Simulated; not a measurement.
**Fe, first-principles data**

Fe:
```yaml
crystal:
  lattice:
    - [1.20793, -2.36254, 0.00000]
    - [1.20793, 2.36254, 0.00000]
    - [0.00000, 0.00000, 4.26927]
  atoms:
    - { symbol: Fe, position: [0.13598, 0.86402, 0.75000], spin: 2.9 }
    - { symbol: Fe, position: [0.86402, 0.13598, 0.25000], spin: 2.9 }
```

Space group Cmcm (No. 63); conventional cell a = 2.4159 Å, b = 4.7251 Å, c = 4.2693 Å, α = 90.00°, β = 90.00°, γ = 90.00°.

Method: r²SCAN in a plane-wave PAW code. Geometry: relaxed at this level of theory. Other levels are named where they apply.

**Cell and energy**

- Volume per atom: 12.18 Å³
- Density: 7.61 g/cm³

**Electronic structure**

* **Electronic character**: metallic (no gap)
* **Density of states at the Fermi level**: 0.76 states/eV per atom (mean over ±0.08 eV)

**Magnetism**

Magnetic order: ferromagnetic
Net moment: 2.81 μB per atom

**Mechanics**

- Bulk modulus (Birch–Murnaghan fit): 1600 kbar
- Pressure derivative B′: 3.6

The start of the workflow was typed in or built on a structure type; neither database checked (COD, Materials Project) lists it. It is not the phase usual at ambient conditions (space group No. 229). The cell was relaxed with r²SCAN under the symmetry of its start; its stability against distortions is not shown here. Spin order of the final state: ferromagnetic, chosen from 5 collinear starts compared on coarse meshes (ties went to the first, and starts can fall back to one state), not a proven ground state. Other orbital occupations within this spin state were not tried. For itinerant 3d metals, meta-GGAs of the SCAN family and hybrids are commonly reported to give too large moments. Axis ratios of metals converge slowly with the k-mesh, so a and c are less sure than the volume.

Potentials: the later of the program's two PAW sets.
